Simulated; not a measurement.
The relaxed structure here is a generated cell of Zr: the first start was made by placing the elements on the sites of a structure type, and the end was not matched to a known phase here, so it may be hypothetical. Known forms of Zr include space group No. 194.

A relaxed cell of Zr (P6/mmm (No. 191)), relaxed on a k-mesh at least as fine as the one used below. Calculation: PBE (plane waves to 420 eV, PAW, scalar-relativistic). Γ-centred k-mesh 12×12×6 on the run's cell (coarser than for final values), Fermi–Dirac smearing 0.05 eV.

```yaml
crystal:
  lattice:
    - [3.01634, 0.00000, 0.00000]
    - [-1.50817, 2.61223, 0.00000]
    - [0.00000, 0.00000, 6.05765]
  atoms:
    - { symbol: Zr, position: [0.00000, 0.00000, 0.00000] }
    - { symbol: Zr, position: [0.00000, 0.00000, 0.50000] }
```

The atoms are displaced along an unstable phonon of this cell by (Å):

| atom | ux | uy | uz |
|---|---|---|---|
| Zr1 | 0.000 | 0.150 | 0.000 |
| Zr2 | 0.000 | -0.150 | 0.000 |

**Question.** What forces (eV/Å) and pressure result?

**Answer.** 
```csv
atom,Fx,Fy,Fz
Zr1,0.00,0.27,0.00
Zr2,0.00,-0.27,0.00
```

Pressure -0.2 GPa.

The undisplaced cell is probably no minimum: from this displacement the run went on to P6₃/mmc (No. 194), 0.37 eV/atom below it.

No spin polarisation in the result.
